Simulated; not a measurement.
Q: Bulk modulus by a P(V) fit from PBEsol minus that from r²SCAN (% of the latter), each on its own relaxed cell (plane waves, PAW; no spin–orbit coupling, no Hubbard U), over 32 phases of the class «elements»: what sign and size do you expect?

A: Mean 5 %, median 3 %, mean absolute 8 %; eight in ten lie between -5 and 13 %, and 72 % are above zero.

Some cases that may be named, with their rank among the 32 from the lowest: Al, fcc (Cu type) -10 % (rank 1); Mg, bcc (W type) -7 % (rank 2); Zr, hcp (Mg type) 2 % (rank 16); As, I4_132 (As on 8a) 3 % (rank 17); Bi, A7 (α-As type) 53 % (rank 31); Sb, A7 (α-As type) 58 % (rank 32).

The phases are those computed here (of each formula those with measured values and the lowest at some level), not a balanced benchmark, and neither functional is the truth. Pairs that end in unlike spin orders or unlike minima (c/a over 6 % apart, 30 % for weakly bound crystals), magnets with 4f shells, solids of gases and phases set aside for tests are left out.

Typed or built starts, not in the databases checked: As, I4_132 (As on 8a). Not the usual ambient phase: Mg, bcc (W type); As, I4_132 (As on 8a). Unstable at this level: Mg, bcc (W type) with PBEsol; As, I4_132 (As on 8a) with PBEsol; As, I4_132 (As on 8a) with r²SCAN. All cells were relaxed under the symmetry of their starts (and spin orders); stability against distortions was not tested throughout. Named crystals with no word on spin ran without spin polarisation. Spin–orbit coupling is left out wherever it is not named.

Potentials: the earlier of the program's two PAW sets. The files were generated under PBE; for other functionals the program regenerates the frozen cores, and for LDA and PBEsol the local potential too.

The program is a plane-wave DFT code.
